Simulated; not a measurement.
A: ZnSnN2 (space group Pna2_1), a = 5.834 Å, b = 6.713 Å, c = 5.467 Å, α = 90.00°, β = 90.00°, γ = 90.00°
B: ZnS (space group R3m), a = 3.7838 Å, b = 3.7838 Å, c = 27.8997 Å, α = 90.00°, β = 90.00°, γ = 120.00°
C: Ta5Si3 (space group I4/mcm), a = 6.504 Å, b = 6.504 Å, c = 11.814 Å, α = 90.00°, β = 90.00°, γ = 90.00°

Scan: energy against volume (even scaling of the relaxed cell, symmetry kept). One method and one kind of scan serve all of them; meshes and ranges differ. All were relaxed with their symmetry unable to fall. Spin-orbit coupling is left out. Ta5Si3 is run without spin polarisation. This is one of several known forms of ZnS; the measured ambient cells at hand have space group No. 186 or 216. This structure of ZnSnN2 comes from the Materials Project and wasn't matched to a measured cell, so whether it has been observed is unchecked.

### Question
Order them by bulk modulus at fixed cell shape (fitted) (lowest first) at the level PBEsol (plane waves to 420 eV, PAW, scalar-relativistic).

### Answer
B (78.7 GPa), A (147 GPa), C (228 GPa)

(Under strain, the slope of the energy per volume gives the stress and its curvature an elastic modulus.)
